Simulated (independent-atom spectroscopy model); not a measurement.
**MgCrF₅: electron backscattering and penetration**

Material: MgCrF₅, density 3.207 g/cm³ (from a DFT-relaxed cell). Monte Carlo simulation with 6000 electron tracks, free-atom Dirac elastic cross sections and the Joy-Luo stopping power; no straggling, secondaries or channelling.

Beam tilt 0° from the normal.

| beam (keV) | backscatter coefficient | mean exit energy / beam energy | depth holding 99 % of tracks (nm) | median deposition depth (nm) | radius holding 90 % of exits (nm) |
| --- | --- | --- | --- | --- | --- |
| 2 | 0.18 | 0.62 | 62 | 22 | 34 |
| 15 | 0.14 | 0.61 | 1700 | 640 | 1000 |
| 30 | 0.15 | 0.59 | 5700 | 2100 | 3600 |

Run: 0.97 s of CPU time on 1 thread of Intel(R) Xeon(R) Processor @ 2.60GHz (shared host), peak memory 0.87 GiB.
